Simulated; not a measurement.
This cell of LiTaO$_{3}$ (LiNbO3 type, space group R3c) is off equilibrium:

```
LiTaO3
1.0
    2.59549     1.49851     4.63811
   -2.59549     1.49851     4.63811
    0.00000    -2.99701     4.63811
Li Ta O
2 2 6
Direct
  0.71442   0.70076   0.70254
  0.20076   0.21442   0.20254
  0.98891   0.98842   0.98642
  0.48842   0.48891   0.48642
  0.58920   0.86122   0.27928
  0.88664   0.24555   0.63588
  0.25874   0.65203   0.85912
  0.74555   0.38664   0.13588
  0.36122   0.08920   0.77928
  0.15203   0.75874   0.35912
```

All values below come from PBE (plane waves to 420 eV, PAW, scalar-relativistic). k mesh 8×8×8 (Γ-centred), Fermi-Dirac smearing 0.05 eV. Compression counts positive. LiTaO3 is run without spin polarisation. LiTaO3 was relaxed with its symmetry unable to fall. Spin-orbit coupling is left out, though Ta is heavy. The PAW data are the program's earlier set.

### Question
Predict the force on every atom, in eV/Å.

### Answer
| atom | Fx | Fy | Fz |
|---|---|---|---|
| Li1 | -0.200 | -0.150 | -0.004 |
| Li2 | 0.200 | -0.150 | -0.004 |
| Ta3 | -0.034 | -1.512 | 0.749 |
| Ta4 | 0.034 | -1.512 | 0.749 |
| O5 | 0.863 | 1.827 | 2.093 |
| O6 | -1.923 | 1.131 | -1.314 |
| O7 | 1.784 | -1.296 | -1.525 |
| O8 | 1.923 | 1.131 | -1.314 |
| O9 | -0.863 | 1.827 | 2.093 |
| O10 | -1.784 | -1.296 | -1.525 |

### Question
Give the stress tensor in GPa and the pressure.

### Answer
```
    7.3      0.0      0.0
    0.0      5.7     -5.5
    0.0     -5.5      7.1
```
The pressure, a third of the trace, is 6.7 GPa.

(For displaced atoms, the force is minus the slope of the energy, and its curvature is a force constant, which sets phonon frequencies.)
